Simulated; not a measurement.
The cell whose phonons are given is a generated cell of NbP: the first start was made by placing the elements on the sites of a structure type, and the end was not matched to a known phase here, so it may be hypothetical.

Phonons of a relaxed structure of NbP by density-functional perturbation theory (low response-accuracy setting, no LO–TO term) at Γ and zone-boundary points with q components 0 or ½ of the primitive reciprocal vectors. Computed with r2SCAN (plane waves to 500 eV, PAW, scalar-relativistic). Γ-centred k-mesh 14×14×12, Fermi–Dirac smearing 0.05 eV. The values are rounded to 5 cm⁻¹; in metals and narrow-gap cells they move by 10 % and more with mesh and smearing.

```
NbP
1.0
    3.33445     0.00000     0.00000
   -1.66723     2.88772     0.00000
    0.00000     0.00000     3.32699
Nb P
1 1
Direct
  0.00000   0.00000   0.00000
  0.66667   0.33333   0.50000
```

Space group P-6m2 (No. 187), AFLOW prototype AB_hP2_187_d_a (B_h, as in WC).

```json
[
 {"q": "Γ", "wavenumbers (cm⁻¹; i marks imaginary)": "0 (×3), 315, 370 (×2)"},
 {"q": "M (½, 0, 0)", "wavenumbers (cm⁻¹; i marks imaginary)": "140, 220, 240, 335, 340, 380"},
 {"q": "A (0, 0, ½)", "wavenumbers (cm⁻¹; i marks imaginary)": "215 (×2), 265, 285 (×2), 390"},
 {"q": "L (½, 0, ½)", "wavenumbers (cm⁻¹; i marks imaginary)": "185, 200, 230, 330, 380, 380 (two distinct modes, equal only after rounding)"}
]
```

No instability shows at these points (nothing beyond 15i cm⁻¹, the threshold used here). Other wavevectors were not sampled, so this does not prove stability.

No spin polarisation in the result.
